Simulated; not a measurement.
TiSnAs: course of a relaxation

Theory: DFT r2SCAN, scalar-relativistic, plane waves, PAW. Run with 500 eV cutoff, 10×10×6 k-mesh, Gaussian smearing of 0.10 eV, no spin polarisation.

What was changed in TiGeSb: Ge → As, Sb → Sn on all its sites, cell and atoms relaxed.

Command:

```bash
dft run input.yaml --threads 1 --pin off --max-ram 2560MiB --backend cpu --events-out ev --progress --plain --runs-dir out
```

Input:

```yaml
crystal:
  lattice:
    - [3.7666160354, 0.0, 0.0]
    - [0.0, 3.7666160354, 0.0]
    - [0.0, 0.0, 8.1923017111]
  atoms:
    - { symbol: Ti, position: [0.5, 0.0, 0.2291262468] }
    - { symbol: Ti, position: [0.0, 0.5, 0.7708737532] }
    - { symbol: As, position: [0.0, 0.0, 0.0] }
    - { symbol: As, position: [0.5, 0.5, 0.0] }
    - { symbol: Sn, position: [0.5, 0.0, 0.6009419586] }
    - { symbol: Sn, position: [0.0, 0.5, 0.3990580414] }
basis:
  ecutwfc: 500
kpoints:
  mp_grid: { grid: [10, 10, 6] }
hamiltonian:
  xc: r2scan
scf:
  occupations: { method: gaussian, width: 0.1 }
output:
  forces: true
  stress: true
  eigenvalues: true
relax:
  adjacent_minimum: "off"
  f_tol: 0.01
  max_steps: 60
  cell: { stress_tol: 0.1 }
```

F is the free energy. Steps run on the plane waves of an earlier cell, but the last one, and at times one on the way, on a freshly chosen basis, so a repeated geometry can differ a little in energy.

Steps:

| step | F − F(1) (eV) | largest force component (eV/Å) | V (Å³/atom) | P (GPa) |
| --- | --- | --- | --- | --- |
| 1 | 0.0000 | 0.068 | 19.371 | -0.23 |
| 2 | -0.0001 | 0.077 | 19.312 | 0.16 |
| 3 | -0.0009 | 0.004 | 19.335 | 0.02 |
| 4 | -0.0008 | 0.004 | 19.335 | 0.02 |

Relaxed structure:

```cif
data_structure
_symmetry_space_group_name_H-M 'P 1'
_symmetry_Int_Tables_number 1
_cell_length_a 3.7650
_cell_length_b 3.7650
_cell_length_c 8.1843
_cell_angle_alpha 90.000
_cell_angle_beta 90.000
_cell_angle_gamma 90.000
_cell_volume 116.01
loop_
_atom_site_label
_atom_site_type_symbol
_atom_site_fract_x
_atom_site_fract_y
_atom_site_fract_z
_atom_site_occupancy
Ti1 Ti 0.50000 0.00000 0.22876 1
Ti2 Ti 0.00000 0.50000 0.77124 1
As1 As 0.00000 0.00000 0.00000 1
As2 As 0.50000 0.50000 0.00000 1
Sn1 Sn 0.50000 0.00000 0.59997 1
Sn2 Sn 0.00000 0.50000 0.40003 1
```

The structure is tetragonal, space group P4/nmm (No. 129). The conventional cell has a = 3.765 Å, b = 3.765 Å, c = 8.184 Å, α = 90.00°, β = 90.00°, γ = 90.00°. Ti (site symmetry 4mm) has 4 As at 2.66 Å and 5 Sn at 3.01 to 3.04 Å as nearest neighbours. As (site symmetry -4m2) has 4 Ti at 2.66 Å and 4 As at 2.66 Å as nearest neighbours. Around Sn (site symmetry 4mm) lie 5 Ti at 3.01 to 3.04 Å and 4 Sn at 3.12 Å.

The run converged. The run took 4 min on 1 thread of Arm Neoverse V2, with other jobs on the host, peak memory 0.92 GiB.